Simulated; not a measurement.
Unnamed-code input:

Unnamed-code input:
```yaml
crystal:
  lattice:
    - [2.4648509135, 0.0, 0.0]
    - [-1.2324254568, 2.1346235077, 0.0]
    - [0.0, 0.0, 6.7556939384]
  atoms:
    - { symbol: C, position: [0.0, 0.0, 0.25] }
    - { symbol: C, position: [0.0, 0.0, 0.75] }
    - { symbol: C, position: [0.3333333333, 0.6666666667, 0.25] }
    - { symbol: C, position: [0.6666666667, 0.3333333333, 0.75] }
kpoints:
  mp_grid: { grid: [19, 19, 6] }
  band_path:
    path:
      - [[0.0, 0.0, 0.0], [0.5, 0.0, 0.0], [0.3333333333, 0.3333333333, 0.0], [0.0, 0.0, 0.0], [0.0, 0.0, 0.5], [0.5, 0.0, 0.5], [0.3333333333, 0.3333333333, 0.5], [0.0, 0.0, 0.5]]  # Γ-M-K-Γ-A-L-H-A
      - [[0.5, 0.0, 0.5], [0.5, 0.0, 0.0]]  # L-M
      - [[0.3333333333, 0.3333333333, 0.5], [0.3333333333, 0.3333333333, 0.0]]  # H-K
    npoints: 12
basis: { xc_grid: 2 }
hamiltonian:
  xc: pbe
  dispersion: d3bj
  pseudopotentials: { paw: { folder: ./paw }, kind: paw }
scf:
  n_extra_bands: 8
  convergence: { dr2_threshold: 0.0000000001 }
  occupations: { method: gaussian, width: 0.05 }
checkpoint: { write: metal.run }
output:
  forces: true
  stress: true
  eigenvalues: true
  cutoff_correction: 700 eV
  dos:
    e_range: [-15.0, 12.0]
    de: 0.05
    nscf_kmesh: { grid: [29, 29, 9] }
    projected: { site_lists: { cell: [C] } }
```

Output (shortened):

```
Pseudopotentials: kind: paw
Pseudopotential: C, paw, valence charge 4
Functional definition: PBE
Crystal: 4 atoms, lattice volume = 35.545 Å³
Basis set: ecut = 420 eV, 665 PW (Γ), exchange–correlation on 36×36×96 points (8 copies of the dense FFT grid, shifted against one another)
Bands: 16, of which v1, the nominal top of the filled ones, is band 8 counted from 1 (7 counted from 0)
Symmetry: 24 space group operations
Space group: P63/mmc (ITA 194), of the structure as read, at distance tolerance 3.3e-5 Å
k-points: 160 of 2166
Initial density: superposition of atomic densities (chi_scale 0.1, normalization cell)
Initial wavefunctions: pseudopotential atomic-orbital guess
Eigensolver: davidson
Functional: x = pbe(κ = 0.804, μ = 0.2195149727645171), c = pbe(β = 0.06672455060314922)
SCF iter   1: F=—  HF=-1006.487776 eV  |F-HF|=—  |Δ(HF+E_count)|=         —  Δρ=1.28e-1  dr2=5.05e0  ethr=3.10e-3  ⟨swp⟩=5.6  Hψ=12562  notcnv=0  defer=85
all-band conjugate gradients solve this SCF's bands
preconditioner: auto → none
SCF iter   2: F=—  HF=-1004.655369 eV  |F-HF|=—  |Δ(HF+E_count)|=    1.83e0  Δρ=5.39e-2  dr2=8.54e-1  ethr=3.10e-3  ⟨swp⟩=2.2  Hψ=5890  notcnv=0  defer=459
SCF iter   3: F=—  HF=-1004.338830 eV  |F-HF|=—  |Δ(HF+E_count)|=   3.17e-1  Δρ=4.28e-3  dr2=2.43e-3  ethr=3.10e-3  ⟨swp⟩=2.2  Hψ=4900  notcnv=0  defer=451
SCF iter   4: F=—  HF=-1004.341005 eV  |F-HF|=—  |Δ(HF+E_count)|=   2.17e-3  Δρ=2.83e-4  dr2=4.26e-5  ethr=1.52e-5  ⟨swp⟩=2.4  Hψ=4875  notcnv=0  defer=440
SCF iter   5: F=—  HF=-1004.341056 eV  |F-HF|=—  |Δ(HF+E_count)|=   5.16e-5  Δρ=6.92e-5  dr2=1.11e-6  ethr=2.66e-7  ⟨swp⟩=2.4  Hψ=3394  notcnv=0  defer=440
SCF iter   6: F=—  HF=-1004.341057 eV  |F-HF|=—  |Δ(HF+E_count)|=   6.40e-7  Δρ=3.52e-6  dr2=2.99e-9  ethr=6.95e-9  ⟨swp⟩=2.3  Hψ=3338  notcnv=0  defer=440
SCF iter   7: F=-1004.341057 eV  HF=-1004.341057 eV  |F-HF|=6.48e-12  |Δ(HF+E_count)|=  4.90e-10  Δρ=4.87e-7  dr2=5.01e-11  ethr=1.00e-12  ⟨swp⟩=10.9  Hψ=13550  notcnv=0
SCF 1 converged in 7 iterations: F = -1004.341057 eV  dr2 = 5.01e-11
NSCF: frozen V_eff on 111 k-points
NSCF: frozen V_eff on 425 k-points
SCF converged after 7 iterations
Free energy (F): -1004.341057 eV
Harris-Foulkes:  -1004.341057 eV  (|F-HF|=6.48e-12)
Internal energy: -1004.341057 eV  (E = F + TS)
E sigma→0 (E₀):  -1004.341057 eV
Estimated correction to a cutoff of 700 eV: -0.007598 eV
Fermi energy:    6.967149 eV
--- Per-component energies (eV) ---
  E_band       = -35.217166
  E_kinetic    = 354.282374
  E_local      = -593.563510  (includes V_loc(G=0)·N_el)
  E_nonlocal   = 93.778187
  E_hartree    = 186.553411
  E_xc         = -187.925324
  E_vxc        = -231.444083  (∫ρ·V_xc dr)
  E_paw        = -400.404372  (= ΣΔE_a)
  E_vpaw       = -31.376986  (= ΣTr[D̂ρ^β])
  E_aug_tail   = 0.000066  (compensation charges beyond the density's cutoff)
  E_ewald      = -456.441471
  E_disp       = -0.620418  (pairwise vdW)
  E_smearing   =  0.000000  (= −TS)
  E_closure    =  0.000000  (closes the sum)
  Σ components = -1004.341057   (vs F -1004.341057, Δ=0.00e0)
  [band-id]    e_kinetic+e_local+e_nonlocal+2·e_hartree+e_vxc+e_vpaw+e_augmentation_tail = -35.217130   (vs E_band -35.217166, Δ=3.60e-5)
--- Forces (eV/Å), atoms counted from 1 ---
  atom   1  C      0.00000000     0.00000000     0.00000000
  atom   2  C      0.00000000     0.00000000     0.00000000
  atom   3  C      0.00000000     0.00000000     0.00000000
  atom   4  C      0.00000000     0.00000000     0.00000000
  max |Σ_I F_I| component: 7.40e-17 eV/Å
--- Stress (GPa, compression-positive) ---
        0.030428       0.000000       0.000000
        0.000000       0.030428       0.000000
        0.000000       0.000000      -0.027311
  P = ⅓ Tr σ = 0.0112 GPa (0.112 kbar)
  The stress holds the Pulay correction. Without it, at fixed plane waves, as pw.x and ABINIT print it: P = -0.3236 GPa
  The stress includes an estimate of the error left by incomplete SCF convergence (largest component  0.0000 GPa; it does not cover the PAW one-centre terms).
--- Band table (eV; the first three rows and the last of 160) ---
  k-point 0: bands = ["-12.7245", "-12.4395", "-1.5651", "0.3339", "3.9101", "3.9101", "3.9270", "3.9270", "11.1594", "15.2728", "15.2728", "15.3212", "15.3212", "17.3186", "18.2678", "18.4684"]
  k-point 1: bands = ["-12.7064", "-12.4597", "-1.4574", "0.1784", "3.9112", "3.9112", "3.9258", "3.9258", "11.4906", "15.2760", "15.2760", "15.3180", "15.3180", "16.6775", "18.2779", "18.4518"]
  k-point 2: bands = ["-12.6565", "-12.5142", "-1.1526", "-0.2177", "3.9144", "3.9144", "3.9227", "3.9227", "12.4089", "15.2731", "15.2843", "15.2843", "15.3087", "15.3087", "18.3096", "18.4099"]
  k-point 159: bands = ["-6.1066", "-6.1066", "-5.2852", "-5.2852", "-3.4968", "-3.4968", "6.4103", "6.4103", "7.4405", "7.4405", "17.1512", "17.1512", "20.4319", "20.4319", "21.2404", "21.2404"]
  band table: 16 of 16 bands, residual norms ≤ 1.0e-3 eV
```

Cost: roughly 16 core-seconds on shared cores.

Space group P6_3/mmc (graphite). The PBE+D3(BJ) relaxation kept the symmetry of its start.

Potentials: the earlier of the program's two PAW sets.

The unnamed code is a plane-wave DFT program.
